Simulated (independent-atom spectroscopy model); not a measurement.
# Rb₂LiNd₂W₄O₁₆: microprobe k-ratios

Material: Rb₂LiNd₂W₄O₁₆, density 6.771 g/cm³ (from a DFT-relaxed cell). k-ratios are calculated against notional pure-element standards by Monte Carlo with 8000 tracks; absorption is included, secondary fluorescence is not, and H to Be give no line. Absorption of lines under 1 keV comes from tables that are poor there, so their k-ratios are uncertain by tens of per cent; lines near an edge of the matrix are ill-defined too.

Beam 20 keV at normal incidence, take-off angle 40°.

| line | mass share (%) | k-ratio | k / mass fraction | escaping fraction | mean depth (nm) |
| --- | --- | --- | --- | --- | --- |
| Rb Lα | 11.7 | 0.0876 | 0.75 | 0.51 | 420 |
| Nd Lα | 19.8 | 0.181 | 0.91 | 0.88 | 360 |
| W Lα | 50.5 | 0.441 | 0.87 | 0.95 | 300 |
| O Kα | 17.6 | 0.0672 | 0.38 | 0.15 | 450 |

Run: 0.84 s of CPU time on 1 thread of Intel(R) Xeon(R) Processor @ 2.60GHz (shared host), peak memory 0.87 GiB. The time includes the standards where they had not yet been cached.
